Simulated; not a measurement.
Phonons of ZrSiS (space group P4/nmm) at Γ, X = (0.5, 0.0, 0.0), M = (0.5, 0.5, 0.0), Z = (0.0, 0.0, 0.5).

ZrSiS (space group P4/nmm)

```xyz
6
Lattice="3.4984 0.0000 0.0000 0.0000 3.4984 0.0000 0.0000 0.0000 7.9735" Properties=species:S:1:pos:R:3 pbc="T T T"
Zr     0.0000     1.7492     5.8095
Zr     1.7492     0.0000     2.1641
Si     0.0000     0.0000     0.0000
Si     1.7492     1.7492     0.0000
S      1.7492     0.0000     4.9459
S      0.0000     1.7492     3.0277
```

The numbers are results of LDA (plane waves to 420 eV, PAW, scalar-relativistic), not measurements. DFPT wavenumbers on a 14×14×6 k mesh, in cm⁻¹ and rounded to 5; i marks imaginary ones, q is in fractions of the reciprocal vectors of the cell shown, and the three acoustic modes at Γ are left out. The PAW data are the program's earlier set. ZrSiS is run without spin polarisation. ZrSiS was relaxed with its symmetry unable to fall.

```tsv
q	wavenumbers (cm⁻¹)
Γ	135 (×2), 200 (×2), 210, 285, 295 (×2), 295, 305, 330 (×2), 350, 365 (×2)
X = (0.5, 0.0, 0.0)	175 (×2), 185 (×2), 210 (×2), 250 (×2), 285 (×2), 315 (×2), 320 (×2), 345 (×2), 365 (×2)
M = (0.5, 0.5, 0.0)	165 (×2), 195 (×2), 195 (×2), 205 (×2), 275 (×2), 295 (×2), 320 (×2), 350 (×2), 415 (×2)
Z = (0.0, 0.0, 0.5)	75 (×2), 100 (×2), 120, 155, 210 (×2), 285 (×2), 290, 300, 305, 335 (×2), 355, 365 (×2)
```

The structure shows no imaginary mode at these points (lowest 75 cm⁻¹ at Z = (0.0, 0.0, 0.5)); other wave vectors were not tested.

Highest mode: 415 cm⁻¹ at M = (0.5, 0.5, 0.0).
